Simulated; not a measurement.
WO3:
```cif
data_O3W
_chemical_formula_sum 'W1 O3'
_space_group_name_H-M_alt 'Pm-3m'
_space_group_IT_number 221
_space_group_name_Hall '-P 4 2 3'
_cell_length_a 3.77622
_cell_length_b 3.77622
_cell_length_c 3.77622
_cell_angle_alpha 90.000
_cell_angle_beta 90.000
_cell_angle_gamma 90.000
loop_
_atom_site_label
_atom_site_type_symbol
_atom_site_symmetry_multiplicity
_atom_site_Wyckoff_symbol
_atom_site_fract_x
_atom_site_fract_y
_atom_site_fract_z
_atom_site_occupancy
W1 W 1 a 0.00000 0.00000 0.00000 1
O1 O 3 d 0.00000 0.00000 0.50000 1
```

Relaxed with LDA.

Decompose the optical modes at the zone centre into irreducible representations, and say which are infrared and Raman allowed.

Point group m-3m: Γ_opt = 2T1u + T2u. Infrared: T1u. Raman: none.

Assign frequencies (DFPT, LDA (plane waves, PAW); without the LO–TO term).

T1u 275i, T2u 211, T1u 592 cm⁻¹.

The first step of the workflow began from a Materials Project structure, measured or hypothetical; the Crystallography Open Database copy checked does not list it. COD files the formula under space group No. 2, 14, 62, 129, 130, 191, so this cell is another polymorph or a model. Its standing as an ambient phase is unchecked. Symmetry was held in the LDA relaxation. At this level the phase is dynamically unstable (imaginary phonons). The run is not spin-polarised. No Hubbard U is applied. Scalar-relativistic: spin–orbit coupling is off unless named, which matters more the heavier the elements.

Potentials: the later of the program's two PAW sets.
